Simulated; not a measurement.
## SrCl: settings compared

Run with:

```bash
dft run input.yaml --threads 1 --pin off --max-ram 2560MiB --backend cpu --events-out ev --progress --plain --runs-dir out
```

The input file (plane waves):

```yaml
crystal:
  lattice:
    - [3.912911, 0.0, 0.0]
    - [0.0, 3.912911, 0.0]
    - [0.0, 0.0, 3.912911]
  atoms:
    - { symbol: Sr, position: [0.0, 0.0, 0.0] }
    - { symbol: Cl, position: [0.5, 0.5, 0.5] }
  symmetry: { tolerance: 0.0003 }
kpoints:
  mp_grid: { grid: [5, 5, 5], shift: [0, 0, 0] }
magnetization:
  spin_polarized: false
scf:
  occupations: { method: methfessel_paxton, width: 0.0539 }
hamiltonian:
  pseudopotentials: { kind: paw }
  xc: pbe
basis:
  ecutwfc: 420
output:
  forces: true
  stress: true
  eigenvalues: true
```

Origin of the cell: a known structure type with other elements, at an estimated volume, so it need not be a known compound.

Output of this run (shortened):

```
SCF iter   1: F=—  HF=-4626.253725 eV  Δρ=1.55e-3  dr2=1.79e-3
SCF iter   2: F=—  HF=-4626.254914 eV  S|Δr|=    0.00e0  Δρ=8.89e-4  dr2=3.77e-4
SCF iter   3: F=—  HF=-4626.255231 eV  S|Δr|=    0.00e0  Δρ=3.03e-4  dr2=8.08e-5
SCF iter   4: F=—  HF=-4626.255203 eV  S|Δr|=    0.00e0  Δρ=7.61e-5  dr2=4.90e-6
SCF iter   5: F=—  HF=-4626.255204 eV  S|Δr|=    0.00e0  Δρ=1.82e-5  dr2=1.52e-7
SCF iter   6: F=-4626.255205 eV  HF=-4626.255205 eV  S|Δr|=    0.00e0  Δρ=2.21e-6  dr2=1.68e-9
SCF 1 converged in 6 iterations: F = -4626.255205 eV  dr2 = 1.68e-9
SCF converged after 6 iterations
Stability not checked: this state was not tested for a lower state beside it, because cold or Methfessel-Paxton smearing, or corrected tetrahedra, fill the levels in a way that the test cannot read (fill_not_monotonic; […]
Free energy (F): -4626.255205 eV
Harris-Foulkes:  -4626.255205 eV  (|F-HF|=1.70e-9)
Internal energy: -4626.254497 eV  (E = F + TS)
E sigma→0 (E₀):  -4626.255028 eV
Entropy (-TS):   -0.000708 eV (-0.354 meV/atom)
Fermi energy:    8.817186 eV
--- Per-component energies (eV) ---
  E_band       = -116.846172
  E_kinetic    = 405.131330
  E_local      = -855.011439  (includes V_loc(G=0)·N_el)
  E_nonlocal   = 229.899268
  E_hartree    = 211.841828
  E_xc         = -280.015420
  E_vxc        = -283.562357  (∫ρ·V_xc dr)
  E_paw        = -3353.638879  (= ΣΔE_a)
  E_vpaw       = -36.986700  (= ΣTr[D̂ρ^β])
  E_aug_tail   = 0.000090  (compensation charges beyond the density's cutoff)
  E_ewald      = -984.461276
  E_smearing   = -0.000708  (= −TS)
  Σ components = -4626.255205   (vs F -4626.255205, Δ=0.00e0)
--- Forces (eV/Å), atoms counted from 1 ---
  atom   1  Sr    -0.000000     0.000000    -0.000000
  atom   2  Cl     0.000000     0.000000     0.000000
  max |Σ_I F_I| component: 0.0 eV/Å
--- Stress (GPa, compression-positive) ---
       -0.839733       0.000000       0.000000
        0.000000      -0.839733       0.000000
        0.000000       0.000000      -0.839733
  P = ⅓ Tr σ = -0.8397 GPa (-8.397 kbar)
```

The same input was run again with these changes:

1. `scf.occupations.width` 0.0539 → 0.2
2. `magnetization` { spin_polarized: false } → { spin_polarized: true } (starts: ferro); `scf.initial_density.chi_scale` default → 0.1; typed moments: Sr1 1, Cl2 3
3. `accuracy` default → high
4. `basis.ecutwfc` 420 → "40 Ry/bohr"; `scf.max_iter` default → 80

```tsv
run	end	SCF iterations	P (GPa)	max force component (eV/Å)	moment (μB)	ΔE(σ→0) (meV/atom)
base	converged	6	-0.84	0.000	–	0
1	converged	6	-0.46	0.000	–	-1.66
2	converged	14	-0.70	0.000	0.37	-13.79
3	converged	7	-0.84	0.000	–	0.00
4	input refused	0	–	–	–	–
```

Energies are compared only where functional, datasets, charge and starting cell are the same.

Not properties of the system: run 1 (too coarse or loose: `scf.occupations.width` = 0.2).

Caveats of the base run: no moments, though an odd count or open d shells may carry them; the k mesh is coarse if the cell is a metal.

Run 1: wide smearing.
Run 2: a starting moment was lost; one start, so the magnetic state may not be the lowest.

Cost: 4 of the runs behind this (inputs of 2 atoms) took 0.43 to 1.4 s of wall time each, on one thread (processor not recorded). The program was a development build.
